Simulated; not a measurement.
# Vacancy hop by nudged elastic band: H4BrN

The input file (plane waves):

```yaml
crystal:
  lattice:
    - [5.877792, 0.0, 0.0]
    - [0.0, 5.877792, 0.0]
    - [0.0, 0.0, 8.345536]
  atoms:
    - { symbol: "N", position: [0.00498949, 0.00419974, 0.0022514] }
    - { symbol: "N", position: [0.50384023, 0.49827197, -0.00168117] }
    - { symbol: Br, position: [-0.00186578, 0.50301694, 0.23620674] }
    - { symbol: Br, position: [0.50380197, 0.00253234, 0.26664353] }
    - { symbol: H, position: [0.00472392, 0.14978363, 0.07320098] }
    - { symbol: H, position: [0.35051394, 0.50951419, 0.07249593] }
    - { symbol: H, position: [-0.00047086, 0.85571733, 0.07306709] }
    - { symbol: H, position: [0.64542132, 0.50115134, 0.075976] }
    - { symbol: H, position: [0.50509371, 0.35889755, 0.42624543] }
    - { symbol: H, position: [0.85368745, 0.0032247, 0.4310467] }
    - { symbol: H, position: [0.50379058, 0.64604293, 0.42798671] }
    - { symbol: H, position: [0.15170367, -0.00107074, 0.42716775] }
    - { symbol: "N", position: [-0.00050868, -0.00255245, 0.502045] }
    - { symbol: "N", position: [0.49418858, 0.49978656, 0.49813958] }
    - { symbol: Br, position: [0.00306546, 0.49846461, 0.73402062] }
    - { symbol: Br, position: [0.49596691, -0.00029687, 0.76360274] }
    - { symbol: H, position: [-0.00324816, 0.14357696, 0.57129986] }
    - { symbol: H, position: [0.35230758, 0.50523164, 0.57027773] }
    - { symbol: H, position: [0.64540888, 0.49953466, 0.57570141] }
    - { symbol: H, position: [0.50256589, 0.35679111, 0.92411379] }
    - { symbol: H, position: [0.84788245, -0.00434092, 0.92692296] }
    - { symbol: H, position: [0.49180135, 0.64841134, 0.9258603] }
    - { symbol: H, position: [0.14872687, -0.00273784, 0.92504029] }
kpoints:
  mp_grid: { grid: [3, 3, 2] }
magnetization:
  spin_polarized: false
scf:
  occupations: { method: fermi_dirac, width: 0.05 }
hamiltonian:
  pseudopotentials: { kind: paw }
  xc: pbe
basis:
  ecutwfc: 420
neb:
  images: 5
  relax_end_points: true
  climbing: true
  f_tol: 0.05
  max_iterations: 40
  order_check: false
  final_atoms:
    - { symbol: "N", position: [0.00498949, 0.00419974, 0.0022514] }
    - { symbol: "N", position: [0.50384023, 0.49827197, -0.00168117] }
    - { symbol: Br, position: [-0.00186578, 0.50301694, 0.23620674] }
    - { symbol: Br, position: [0.50380197, 0.00253234, 0.26664353] }
    - { symbol: H, position: [0.00472392, 0.14978363, 0.07320098] }
    - { symbol: H, position: [0.35051394, 0.50951419, 0.07249593] }
    - { symbol: H, position: [-0.00047086, 0.85571733, 0.07306709] }
    - { symbol: H, position: [0.64542132, 0.50115134, 0.075976] }
    - { symbol: H, position: [0.50509371, 0.35889755, 0.42624543] }
    - { symbol: H, position: [1.00002281, -0.14993673, 0.5736696] }
    - { symbol: H, position: [0.50379058, 0.64604293, 0.42798671] }
    - { symbol: H, position: [0.15170367, -0.00107074, 0.42716775] }
    - { symbol: "N", position: [-0.00050868, -0.00255245, 0.502045] }
    - { symbol: "N", position: [0.49418858, 0.49978656, 0.49813958] }
    - { symbol: Br, position: [0.00306546, 0.49846461, 0.73402062] }
    - { symbol: Br, position: [0.49596691, -0.00029687, 0.76360274] }
    - { symbol: H, position: [-0.00324816, 0.14357696, 0.57129986] }
    - { symbol: H, position: [0.35230758, 0.50523164, 0.57027773] }
    - { symbol: H, position: [0.64540888, 0.49953466, 0.57570141] }
    - { symbol: H, position: [0.50256589, 0.35679111, 0.92411379] }
    - { symbol: H, position: [0.84788245, -0.00434092, 0.92692296] }
    - { symbol: H, position: [0.49180135, 0.64841134, 0.9258603] }
    - { symbol: H, position: [0.14872687, -0.00273784, 0.92504029] }
```

Launch command:

```bash
dft run input.yaml --threads 4 --pin off --max-ram 8192MiB --backend cpu --events-out ev --progress --plain --runs-dir out
```

Origin of the cell: a database entry, scaled a little.

The cell is 1×1×2 cells of H4BrN with one H taken out; atom 10 (H) hops into the empty site, 1.72 Å away before the end points are relaxed. All atoms were shaken by about 0.02 Å first.

Output (shortened):

```
SCF iter   1: F=—  HF=-12916.497403 eV  Δρ=9.56e-3  dr2=3.94e-1  defer=61
SCF iter   2: F=—  HF=-12916.452118 eV  Δρ=2.15e-3  dr2=5.08e-2  defer=87
SCF iter   3: F=—  HF=-12916.444126 eV  Δρ=1.21e-3  dr2=1.04e-2  defer=120
[… 4 lines left out …]
SCF iter   8: F=—  HF=-12916.440722 eV  Δρ=1.23e-5  dr2=1.64e-6  defer=163
SCF iter   9: F=—  HF=-12916.440722 eV  Δρ=4.83e-6  dr2=2.27e-7  defer=163
SCF iter  10: F=-12916.440722 eV  HF=-12916.440722 eV  Δρ=1.81e-6  dr2=3.59e-8
NEB iter   1: max|band force component| = 5.637e1 eV/Å  barrier→ = 9.9252 eV  barrier← = 9.9253 eV  Δτ_max = 0.2000 Å  (95 SCF iters)
NEB iter   2: max|band force component| = 2.373e0 eV/Å  barrier→ = 0.3472 eV  barrier← = 0.3472 eV  Δτ_max = 0.2000 Å  (68 SCF iters)
NEB iter   3: max|band force component| = 1.659e0 eV/Å  barrier→ = 0.3041 eV  barrier← = 0.3042 eV  Δτ_max = 0.1268 Å  (69 SCF iters)
NEB iter   4: max|band force component| = 4.787e-1 eV/Å  barrier→ = 0.2539 eV  barrier← = 0.2540 eV  CI = image 3  Δτ_max = 0.1082 Å  (66 SCF iters)
NEB iter   5: max|band force component| = 2.959e-1 eV/Å  barrier→ = 0.2483 eV  barrier← = 0.2484 eV  CI = image 3  Δτ_max = 0.0505 Å  (62 SCF iters)
NEB iter   6: max|band force component| = 1.973e-1 eV/Å  barrier→ = 0.2466 eV  barrier← = 0.2466 eV  CI = image 3  Δτ_max = 0.0304 Å  (58 SCF iters)
NEB iter   7: max|band force component| = 1.004e-1 eV/Å  barrier→ = 0.2454 eV  barrier← = 0.2455 eV  CI = image 3  Δτ_max = 0.0170 Å  (56 SCF iters)
NEB iter   8: max|band force component| = 4.960e-2 eV/Å  barrier→ = 0.2450 eV  barrier← = 0.2451 eV  CI = image 3  Δτ_max = 0.0000 Å  (52 SCF iters)
--- NEB band (7 images, 8 band iterations, 526 SCF iterations, 217 more in tests of the images' electronic states and relaxations of end points) ---
  forward barrier  = 0.245043 eV
  backward barrier = 0.245098 eV
  lagrangian_above_aufbau_ev (what the smearing adds, to first order; not taken off the barriers): saddle image -0.050690 eV, end points -0.036318 and -0.036320 eV
  climbing image's point = of an order that was not read
  energies are F+E_penalty+E_count in eV, relative to image 0
  image     s (Å)  Δ vs image 0  max|band force component| (eV/Å)
      0    0.0000      0.000000                                 —
      1    0.4429      0.015839                          1.869e-2
      2    0.8859      0.114054                          2.341e-2
  *   3    1.3289      0.245043                          4.960e-2
      4    1.7704      0.114894                          2.276e-2
      5    2.2119      0.016444                          3.588e-2
      6    2.6536     -0.000055                                 —
```

The converged band:

| image | path over all atoms (Å) | ΔF (eV) | H x | y | z (Å) |
| --- | --- | --- | --- | --- | --- |
| 0 | 0.00 | 0.000 | 5.02 | -0.36 | 3.83 |
| 1 | 0.44 | 0.016 | 4.98 | -0.43 | 3.79 |
| 2 | 0.89 | 0.114 | 4.99 | -0.59 | 3.94 |
| 3 | 1.33 | 0.245 | 5.08 | -0.78 | 4.18 |
| 4 | 1.77 | 0.115 | 5.27 | -0.88 | 4.41 |
| 5 | 2.21 | 0.016 | 5.44 | -0.89 | 4.56 |
| 6 | 2.65 | 0.000 | 5.51 | -0.85 | 4.52 |

Highest image (3), forces in eV/Å:

```xyz
23
Lattice="5.878 0.000 0.000 0.000 5.878 0.000 0.000 0.000 8.346" Properties=species:S:1:pos:R:3:forces:R:3 pbc="T T T" image=3
N     0.053    0.058    0.000   -0.008   -0.007    0.002
N     3.052    3.057    0.001    0.006    0.003    0.001
Br    0.140    2.991    1.708   -0.002   -0.001   -0.003
Br    3.091   -0.050    2.427    0.001    0.002    0.005
H     0.065    0.902    0.614    0.000    0.001    0.002
H     2.194    3.055    0.597    0.000    0.000    0.002
H     0.065    5.071    0.582    0.001    0.004    0.001
H     3.910    3.055    0.592   -0.004    0.001    0.000
H     2.882    1.997    3.595    0.004    0.000   -0.002
H     5.084   -0.777    4.178   -0.041   -0.046   -0.003
H     2.877    3.711    3.560   -0.005   -0.008    0.000
H     0.750   -0.182    3.588   -0.001   -0.008   -0.001
N    -0.078   -0.070    4.172    0.044    0.050    0.004
N     2.864    2.867    4.171    0.010    0.008   -0.002
Br   -0.052    3.098    5.914    0.001    0.001   -0.001
Br    2.985    0.145    6.639    0.000   -0.003   -0.001
H    -0.176    0.762    4.751   -0.004    0.003    0.001
H     1.995    2.886    4.747   -0.002    0.004    0.004
H     3.709    2.880    4.781   -0.007   -0.005    0.001
H     3.050    2.199    7.751    0.000   -0.001   -0.003
H     5.065    0.070    7.764    0.002    0.001   -0.001
H     3.050    3.915    7.755    0.000   -0.001    0.000
H     0.896    0.070    7.733    0.005    0.001   -0.004
```

Barrier of this path: 0.25 eV forwards, 0.25 eV backwards, after 8 band iterations.

Caveats: no moments, though an odd count or open d shells may carry them; the k mesh is coarse if the cell is a metal; a small cell with a neutral vacancy and no spin, whose shape can make like sites unlike; the cell is held at a rescaled volume, and strain moves barriers; the hop was drawn among near neighbours and need not be the easiest path; few images and a loose tolerance, and neither the top nor the ends were tested for their order; another atom moves far along the path.

Time: 300 s of wall time on 4 CPU thread(s) of a shared host, from the program's own first density.
